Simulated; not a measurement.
Relaxed polymorphs of Pd. These are r2SCAN (plane waves to 500 eV, PAW, scalar-relativistic) values and carry that method's errors. One row is withheld; estimate it from its structure type, its coordination and the trend of the others.

| structure | coordination | E − E(first row) (eV/atom) | V (Å³/atom) |
|---|---|---|---|
| Fm-3m, cF4, fcc (Cu type) | Pd 12 (cuboctahedral) | 0.00 | 14.96 |
| Im-3m, cI2, bcc (W type) | Pd 8 (cubic)+6 | 0.04 | 15.07 |
| R-3m, hR2 | – | 0.12 | 15.59 |
| P6₃/mmc, hP2, hcp (Mg type) | Pd 12 (anticuboctahedral) | 0.03 | 15.03 |
| Pm-3n, cP8 | – | 0.12 | 15.37 |
| Pm-3m, cP1, AFLOW prototype A_cP1_221_a (A_h) | – | (withheld) | (withheld) |
| P6₃/mmc, hP4, AFLOW prototype A_hP4_194_ac (A3', as in La) | – | 0.01 | 14.99 |
| I4₁/amd, tI4, AFLOW prototype A_tI4_141_a (A5, as in Sn) | – | 0.33 | 16.47 |

### Question
What belongs in the gaps?

### Answer

- Pm-3m, cP1, AFLOW prototype A_cP1_221_a (A_h), E − E(first row) (eV/atom): 0.47
- Pm-3m, cP1, AFLOW prototype A_cP1_221_a (A_h), V (Å³/atom): 17.36

The withheld cell: Pm-3m (No. 221), cP1, AFLOW prototype A_cP1_221_a (A_h); a = b = c = 2.590 Å, α = β = γ = 90.00°; Pd 1b (0.500, 0.500, 0.500). Coordination numbers (neighbours up to the widest gap in distance over summed covalent radii, below 1.35; n+m marks a second, longer set).

Each run could gain symmetry but not lose that of its start, so entries can be saddle points. From databases, or of a type measured for this composition: Fm-3m, cF4, fcc (Cu type); the others are generated cells (placed on structure types, drawn at random, substituted or restacked) that were not matched to a known phase here. Energies are at zero temperature and pressure, without zero-point motion. All cells were run without spin polarisation, so magnetic states were not tried.
